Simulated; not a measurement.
Here is the system:

LaNbO₄ (space group I4_1/a)

```
CELL_PARAMETERS angstrom
     -2.66349     2.66349     5.65752
      2.66349    -2.66349     5.65752
      2.66349     2.66349    -5.65752
ATOMIC_POSITIONS crystal
  La 0.00000 0.00000 0.00000
  La 0.75000 0.25000 0.50000
  Nb 0.50000 0.50000 0.00000
  Nb 0.25000 0.75000 0.50000
  O  0.65172 0.58024 0.40942
  O  0.33024 0.42082 0.42852
  O  0.17082 0.24230 0.59058
  O  0.99230 0.90172 0.57148
  O  0.09828 0.66976 0.09058
  O  0.41976 0.82918 0.07148
  O  0.57918 0.00770 0.90942
  O  0.75770 0.34828 0.92852
```

The atoms are displaced by Q × the pattern below (from a DFPT mode at Γ, largest move 1; Q in Å), at fixed cell.

```
atom       x       y       z
----  ------  ------  ------
La1    0.000   0.000  -0.296
La2    0.000   0.000   0.296
Nb3    0.000   0.000   1.000
Nb4    0.000   0.000  -1.000
O5    -0.577  -0.113   0.482
O6    -0.113   0.577  -0.482
O7     0.577   0.113   0.482
O8     0.113  -0.577  -0.482
O9     0.577   0.113  -0.482
O10    0.113  -0.577   0.482
O11   -0.577  -0.113  -0.482
O12   -0.113   0.577   0.482
```

These are LDA (plane waves to 420 eV, PAW, scalar-relativistic) values and carry that method's errors. k mesh 7×7×7 (Γ-centred), Fermi-Dirac smearing 0.05 eV. Energies are smeared free energies. LaNbO4 is run without spin polarisation. LaNbO4 was relaxed with its symmetry unable to fall. This is one of several known forms of LaNbO4; the measured ambient cells at hand have space group No. 15. The zero of ΔE is the undisplaced structure.

The scan covers Q from -0.100 to 0.100 Å in 13 points.

**Question.** Is this a single well or a double well?

**Answer.** A single well with its minimum at or next to zero displacement.

**Question.** Which space group does the distorted structure have?

**Answer.** C2/c (No. 15), lowered from I4_1/a.

**Question.** Is the energy the same for equal positive and negative displacements?

**Answer.** Even: the same for both signs.

**Question.** What is the energy change at Q = 0.100 Å?

**Answer.** 27.4 meV/cell.

**Question.** What harmonic wavenumber does the curvature at Q = 0 give?

**Answer.** 71 cm⁻¹.

(A displaced cell: forces are minus the slopes of the energy, force constants its curvatures, and phonons follow from these.)
